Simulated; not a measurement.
Ag (fcc (Cu type), Fm-3m) at seven volumes, the unnamed program at the PBEsol level (PAW), scaled uniformly. One row is withheld.

```
V (Å³/atom)  P (GPa)
-----------  -------
15.151         14.57
15.651          8.70
16.150          3.92
16.650          0.01
17.149             ?
17.649         -5.82
18.148         -7.96
```

**Question.** Fit the shown pressures and predict the withheld one.

**Answer.** P = (3/2)B₀(x^(7/2) − x^(5/2))[1 + (3/4)(B′ − 4)(x − 1)] with x = (V₀/V)^(2/3). Least squares on the six rows gives V₀ = 16.650 Å³/atom, B₀ = 118 GPa, B′ = 5.70. At V = 17.149, x = 0.9805 and P = -3.20 GPa. The run itself gave -3.19 GPa.

Symmetry was held in the PBEsol relaxation; phonons on a q-mesh show no instability. The run is not spin-polarised.

Potentials: the earlier of the program's two PAW sets. The files were generated under PBE; for other functionals the program regenerates the frozen cores, and for LDA and PBEsol the local potential too.
